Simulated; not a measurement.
Question: Each is relaxed and computed with plane-wave PAW PBE. Which is the only one with a gap?
A. Si3N4, P6_3/m (Si on 6h, N on 2d, N on 6h)
B. CoSi, P2_13 (Co on 4a, Si on 4a)
C. Si2Mo, MoSi2 or CaC2 type
D. SiSnGeC, R3m (C on 3a, Si on 3a, Ge on 3a, Sn on 3a)

Answer: A, Si3N4, P6_3/m (Si on 6h, N on 2d, N on 6h). Si3N4: gap 4.25 eV (indirect); Si2Mo: metal; SiSnGeC: metal; CoSi: metal. Typed or built starts, not in the databases checked: SiSnGeC, R3m (C on 3a, Si on 3a, Ge on 3a, Sn on 3a). All cells were relaxed under the symmetry of their starts (and spin orders); stability against distortions was not tested throughout. Rows with no word on spin ran without spin polarisation. Scalar-relativistic: spin–orbit coupling is off unless named, which matters more the heavier the elements.

Potentials: the earlier of the program's two PAW sets.
